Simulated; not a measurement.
# CaMg3 under strains and displacements

Theory: DFT PBE, scalar-relativistic, plane waves, PAW.

Cutoff 420 eV; k points 15×15×4 on the computed 4-atom cell (Γ-centred); Gaussian smearing, width 0.10 eV; no spin polarisation.

Reference cell:

```
CELL_PARAMETERS angstrom
3.40907 0.00000 0.00000
-1.70454 2.95234 0.00000
0.00000 0.00000 10.88068
ATOMIC_POSITIONS crystal
Ca 0.00000 0.00000 0.50000
Mg 0.00000 0.00000 0.00000
Mg 0.66667 0.33333 0.76455
Mg 0.66667 0.33333 0.23545
```

Each variant moves atoms of this cell by the vectors given, if any (Å), and then applies a symmetric strain (tensor components, Cartesian axes). The reference cell isn't relaxed at this level. Energies are per atom at zero smearing, counted from the lowest variant. Pressure is positive in compression.

1. strain (xx yy zz yz xz xy, %) -2.59 -2.59 6.41 0.00 0.00 0.00; moves: Mg3 (0.000, 0.000, -0.085); Mg4 (0.000, 0.000, 0.085)
2. strain (xx yy zz yz xz xy, %) -6.53 -6.53 2.47 0.00 0.00 0.00; moves: Ca1 (0.000, 0.000, 0.151); Mg2 (0.000, 0.000, -0.129); Mg3 (0.000, 0.000, -0.002); Mg4 (0.000, 0.000, -0.020)
3. strain (xx yy zz yz xz xy, %) -0.01 -0.01 -6.01 0.00 0.00 0.00; moves: Mg3 (0.000, 0.000, 0.354); Mg4 (0.000, 0.000, -0.354)

| result | ΔE (meV/atom) | P (GPa) | largest force (eV/Å) |
| --- | --- | --- | --- |
| A | 75.3 | 3.81 | 1.16 |
| B | 40.9 | 3.66 | 0.41 |
| C | 0.0 | -0.16 | 0.15 |

Which variant gave which result?

A is 3, B is 2, C is 1.

Time and hardware: 3 timed runs behind this (PBE single point; inputs of 4 atoms) took 29 to 33 s of wall time each, on one thread (processor not recorded). Launch command: `dft run input.yaml --threads 1 --pin off --max-ram 1331MiB --backend cpu --events-out ev --progress --plain --runs-dir out`. The program was a development build.
